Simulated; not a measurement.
Li$_{2}$O$_{2}$ in space group P6_3/mmc (No. 194; Li on 2a, Li on 2c, O on 4f) at seven volumes, the unnamed program at the r²SCAN level (PAW), shape and atoms relaxed at each. One row is withheld.

```
V (Å³/atom)  P (GPa)  gap on the k-mesh (eV)
-----------  -------  ----------------------
7.246           9.32                    2.97
7.485           5.70                    2.92
7.724           2.62                    2.88
7.962          -0.01                    2.83
8.201          -2.24                    2.79
8.440              ?                       ?
8.679          -5.78                    2.69
```

Q: Fit the shown pressures and predict the withheld one.

A: P = (3/2)B₀(x^(7/2) − x^(5/2))[1 + (3/4)(B′ − 4)(x − 1)] with x = (V₀/V)^(2/3). Least squares on the six rows gives V₀ = 7.962 Å³/atom, B₀ = 80.7 GPa, B′ = 4.31. At V = 8.440, x = 0.9619 and P = -4.15 GPa. The run itself gave -4.15 GPa.

Q: Do the same for the gap.

A: A parabola in y = ln(V/V₀) gives E_g = 2.83 + (-1.5)y + (-1)y² eV; at y = 0.0583 that is 2.74 eV. The run gave 2.74 eV.

The workflow started from a Materials Project entry (that database holds measured and hypothetical structures alike); the Crystallography Open Database files this formula in space group No. 194, but the cells were not matched. Whether it is the stable phase at ambient conditions was not checked. The r²SCAN relaxation kept the symmetry of its start; its stability against distortions is not shown here.

Potentials: the later of the program's two PAW sets.
